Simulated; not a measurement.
Is this LaTaTl₃ stable against decomposition?

The calculation used DFT PBE, scalar-relativistic, plane waves, PAW. All cells share a 420 eV cutoff and Γ-centred k meshes spaced at most about 0.3 Å⁻¹ (about 0.25 or finer for metals, 2π included). No spin polarisation.

Energies over the elements count from the elements' standard structures at the same level, with no fitted energy shifts.

These are static total energies at zero pressure. Spin–orbit coupling, which can matter for Ta and Tl, is left out.

The competitors are the elements and 5 reference phases of this chemical system (from databases or known types: La3Tl, La3Tl5, La5Tl3, LaTl, LaTl3), relaxed at the same level; other known phases may be missing.

The candidate was reached from: random cell.

```cif
data_structure
_symmetry_space_group_name_H-M 'P 1'
_symmetry_Int_Tables_number 1
_cell_length_a 5.9163
_cell_length_b 5.9163
_cell_length_c 5.9163
_cell_angle_alpha 90.000
_cell_angle_beta 90.000
_cell_angle_gamma 90.000
_cell_volume 207.08
loop_
_atom_site_label
_atom_site_type_symbol
_atom_site_fract_x
_atom_site_fract_y
_atom_site_fract_z
_atom_site_occupancy
La1 La 0.50000 0.50000 0.50000 1
Ta1 Ta 0.00000 0.00000 0.00000 1
Tl1 Tl 0.00000 0.50000 0.50000 1
Tl2 Tl 0.50000 0.00000 0.50000 1
Tl3 Tl 0.50000 0.50000 0.00000 1
```

Q: Is it stable, and against what?

A: Not stable. Its formation energy is 1.806 eV/atom. The lowest competing mixture at this composition is this:

| phase | space group | source | share of atoms | ΔE_f (eV/atom) |
| --- | --- | --- | --- | --- |
| Ta | - | element | 0.2000 | -0.0011 |
| LaTl3 | Pm-3m (No. 221) | Materials Project | 0.8000 | -0.346 |

The lowest database cell of Ta (-0.0011) lies slightly below the reference, hence the non-zero entry.

The mixture lies at -0.277 eV/atom, and the candidate lies 2.08 eV/atom above it. The candidate matches no cell in the subsets of the Crystallography Open Database and the Materials Project at hand. The margin is far too high for a likely synthesis. It has the antiperovskite type.
